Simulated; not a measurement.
Unnamed-code input:

Unnamed-code input:
```yaml
crystal:
  lattice:
    - [3.5767111269, 0.0, 0.0]
    - [-1.7883555634, 3.0975226979, 0.0]
    - [0.0, 0.0, 6.4658095643]
  atoms:
    - { symbol: Pt, position: [0.0, 0.0, 0.0] }
    - { symbol: S, position: [0.6666666667, 0.3333333333, 0.810155341] }
    - { symbol: S, position: [0.3333333333, 0.6666666667, 0.189844659] }
kpoints:
  mp_grid: { grid: [9, 9, 5] }
  band_path:
    path:
      - [[0.0, 0.0, 0.0], [0.5, 0.0, 0.0], [0.3333333333, 0.3333333333, 0.0], [0.0, 0.0, 0.0], [0.0, 0.0, 0.5], [0.5, 0.0, 0.5], [0.3333333333, 0.3333333333, 0.5], [0.0, 0.0, 0.5]]  # Γ-M-K-Γ-A-L-H-A
      - [[0.5, 0.0, 0.5], [0.5, 0.0, 0.0]]  # L-M
      - [[0.3333333333, 0.3333333333, 0.5], [0.3333333333, 0.3333333333, 0.0]]  # H-K
      - [VBM, CBM]
    npoints: 12
basis: { xc_grid: 2 }
hamiltonian:
  xc: pbe
  pseudopotentials: { kind: paw }
scf:
  n_extra_bands: 8
  convergence: { dr2_threshold: 0.0000000001 }
  occupations: { method: fixed }
checkpoint: { write: static.run }
output:
  forces: true
  stress: true
  eigenvalues: true
  cutoff_correction: 700 eV
  dos:
    e_range: [-15.0, 12.0]
    de: 0.05
    nscf_kmesh: { grid: [14, 14, 7] }
    projected: { site_lists: { cell: [Pt, S] } }
```

Output (shortened):

```
Pseudopotentials: kind: paw
Pseudopotential: Pt, paw, valence charge 18
Pseudopotential: S, paw, valence charge 6
Functional definition: PBE
Crystal: 3 atoms, lattice volume = 71.634 Å³
Basis set: ecut = 420 eV, 1371 PW (Γ), exchange–correlation on 48×48×90 points (8 copies of the dense FFT grid, shifted against one another)
Bands: 23, of which v1, the nominal top of the filled ones, is band 15 counted from 1 (14 counted from 0)
Symmetry: 12 space group operations
Space group: P-3m1 (ITA 164), of the structure as read, at distance tolerance 4.2e-5 Å
k-points: 50 of 405
Initial wavefunctions: pseudopotential atomic-orbital guess
Eigensolver: davidson
Functional: x = pbe(κ = 0.804, μ = 0.2195149727645171), c = pbe(β = 0.06672455060314922)
SCF iter   1: F=—  HF=-14328.259097 eV  |F-HF|=—  |Δ(HF+E_count)|=         —  Δρ=2.20e-3  dr2=4.26e-3  ethr=1.77e-3  ⟨swp⟩=4.9  Hψ=4816  notcnv=0  defer=300
all-band conjugate gradients solve this SCF's bands
preconditioner: auto → Resta (q_TF=auto, 2.360 Å⁻¹)
SCF iter   2: F=—  HF=-14328.259743 eV  |F-HF|=—  |Δ(HF+E_count)|=   6.47e-4  Δρ=1.32e-3  dr2=1.02e-3  ethr=1.42e-5  ⟨swp⟩=2.1  Hψ=2201  notcnv=0  defer=300
SCF iter   3: F=—  HF=-14328.259904 eV  |F-HF|=—  |Δ(HF+E_count)|=   1.60e-4  Δρ=5.21e-4  dr2=3.05e-4  ethr=3.41e-6  ⟨swp⟩=2.0  Hψ=1564  notcnv=0  defer=300
SCF iter   4: F=—  HF=-14328.259921 eV  |F-HF|=—  |Δ(HF+E_count)|=   1.77e-5  Δρ=1.43e-4  dr2=1.65e-5  ethr=1.02e-6  ⟨swp⟩=2.1  Hψ=1316  notcnv=0  defer=300
SCF iter   5: F=—  HF=-14328.259827 eV  |F-HF|=—  |Δ(HF+E_count)|=   9.41e-5  Δρ=6.08e-5  dr2=7.53e-6  ethr=5.49e-8  ⟨swp⟩=2.0  Hψ=1510  notcnv=0  defer=220
SCF iter   6: F=—  HF=-14328.259828 eV  |F-HF|=—  |Δ(HF+E_count)|=   1.27e-6  Δρ=2.34e-5  dr2=9.34e-7  ethr=2.51e-8  ⟨swp⟩=2.3  Hψ=1289  notcnv=0  defer=173
SCF iter   7: F=—  HF=-14328.259832 eV  |F-HF|=—  |Δ(HF+E_count)|=   3.61e-6  Δρ=2.87e-6  dr2=6.77e-9  ethr=3.11e-9  ⟨swp⟩=2.0  Hψ=1449  notcnv=0  defer=150
SCF iter   8: F=—  HF=-14328.259832 eV  |F-HF|=—  |Δ(HF+E_count)|=   1.61e-8  Δρ=8.45e-7  dr2=6.67e-10  ethr=2.26e-11  ⟨swp⟩=2.0  Hψ=1554  notcnv=0  defer=150
SCF iter   9: F=-14328.259832 eV  HF=-14328.259832 eV  |F-HF|=4.55e-11  |Δ(HF+E_count)|=  7.84e-10  Δρ=1.68e-7  dr2=2.60e-11  ethr=1.00e-12  ⟨swp⟩=11.4  Hψ=6462  notcnv=0
SCF 1 converged in 9 iterations: F = -14328.259832 eV  dr2 = 2.60e-11
NSCF: frozen V_eff on 34 k-points
NSCF: frozen V_eff on 34 k-points
NSCF: frozen V_eff on 34 k-points
NSCF: frozen V_eff on 34 k-points
NSCF: frozen V_eff on 34 k-points
NSCF: frozen V_eff on 15 k-points
NSCF: frozen V_eff on 24 k-points
NSCF: frozen V_eff on 34 k-points
NSCF: frozen V_eff on 31 k-points
NSCF: frozen V_eff on 34 k-points
NSCF: frozen V_eff on 15 k-points
NSCF: frozen V_eff on 32 k-points
NSCF: frozen V_eff on 14 k-points
NSCF: frozen V_eff on 24 k-points
NSCF: frozen V_eff on 14 k-points
NSCF: frozen V_eff on 24 k-points
NSCF: frozen V_eff on 24 k-points
NSCF: frozen V_eff on 8 k-points
NSCF: frozen V_eff on 5 k-points
NSCF: frozen V_eff on 11 k-points
NSCF: frozen V_eff on 5 k-points
NSCF: frozen V_eff on 3 k-points
NSCF: frozen V_eff on 124 k-points
NSCF: frozen V_eff on 144 k-points
SCF converged after 9 iterations
Free energy (F): -14328.259832 eV
Harris-Foulkes:  -14328.259832 eV  (|F-HF|=4.55e-11)
Internal energy: -14328.259832 eV  (E = F + TS)
E sigma→0 (E₀):  -14328.259832 eV
Estimated correction to a cutoff of 700 eV: -0.003806 eV
Fermi energy:    6.340888 eV
--- Per-component energies (eV) ---
  E_band       = -429.062836
  E_kinetic    = 848.597291
  E_local      = -4307.255897  (includes V_loc(G=0)·N_el)
  E_nonlocal   = 255.099968
  E_hartree    = 1774.355694
  E_xc         = -455.232870
  E_vxc        = -476.675628  (∫ρ·V_xc dr)
  E_paw        = -10653.781197  (= ΣΔE_a)
  E_vpaw       = -297.540240  (= ΣTr[D̂ρ^β])
  E_aug_tail   = 0.000193  (compensation charges beyond the density's cutoff)
  E_ewald      = -1790.043014
  E_smearing   =  0.000000  (= −TS)
  E_closure    =  0.000000  (closes the sum)
  Σ components = -14328.259832   (vs F -14328.259832, Δ=0.00e0)
  [band-id]    e_kinetic+e_local+e_nonlocal+2·e_hartree+e_vxc+e_vpaw+e_augmentation_tail = -429.062926   (vs E_band -429.062836, Δ=-9.05e-5)
--- Forces (eV/Å), atoms counted from 1 ---
  atom   1  Pt     0.00000000     0.00000000     0.00000000
  atom   2  S      0.00000000     0.00000000    -0.00023156
  atom   3  S      0.00000000     0.00000000     0.00023156
  max |Σ_I F_I| component: 9.25e-18 eV/Å
--- Stress (GPa, compression-positive) ---
        0.001565       0.000000       0.000000
        0.000000       0.001565       0.000000
        0.000000       0.000000       0.006675
  P = ⅓ Tr σ = 0.0033 GPa (0.033 kbar)
  The stress holds the Pulay correction. Without it, at fixed plane waves, as pw.x and ABINIT print it: P = -0.0198 GPa
  The stress includes an estimate of the error left by incomplete SCF convergence (largest component 0.0001 GPa).
--- Band table (eV; the first three rows and the last of 50) ---
  k-point 0: bands = ["-92.2678", "-46.4928", "-46.4928", "-46.3834", "-7.7512", "-5.4880", "0.7159", "0.7159", "0.9882", "3.3975", "3.3975", "5.3318", "5.9538", "5.9545", "5.9545", "9.4101", "9.4101", "11.6682", "12.2761", "14.9995", "14.9995", "15.6904", "18.9091"]
  k-point 1: bands = ["-92.2678", "-46.4928", "-46.4928", "-46.3834", "-7.7433", "-5.5089", "0.7163", "0.7163", "1.0601", "3.3972", "3.3972", "5.3132", "5.8132", "5.9502", "5.9502", "9.4227", "9.4227", "11.9318", "12.3802", "14.9858", "14.9858", "15.1728", "18.8704"]
  k-point 2: bands = ["-92.2678", "-46.4928", "-46.4928", "-46.3834", "-7.7302", "-5.5427", "0.7168", "0.7168", "1.1825", "3.3968", "3.3968", "5.2518", "5.6236", "5.9431", "5.9431", "9.4432", "9.4432", "12.1929", "12.9571", "14.2054", "14.9631", "14.9631", "18.7094"]
  k-point 49: bands = ["-92.2674", "-46.5065", "-46.5065", "-46.3806", "-5.8575", "-5.8575", "0.9196", "1.1375", "1.1375", "2.8381", "2.8381", "3.7880", "3.9772", "5.4844", "5.4844", "8.4871", "8.4871", "13.3011", "14.7477", "14.7477", "15.0704", "16.7222", "17.0463"]
  band table: 23 of 23 bands, residual norms ≤ 1.0e-3 eV
```

Cost: about 21 core-seconds (a rough figure) on shared cores.

The PBE relaxation kept the symmetry of its start. No spin polarisation was allowed. The volume lies over 15 % above that of the usual cell of this phase: another minimum, or an error of the functional. A crystal of weakly bound layers computed without a dispersion correction: the cell and the soft elastic constants depend strongly on that. Spin–orbit coupling is left out wherever it is not named.

Potentials: the later of the program's two PAW sets.

The unnamed code is a plane-wave DFT program.
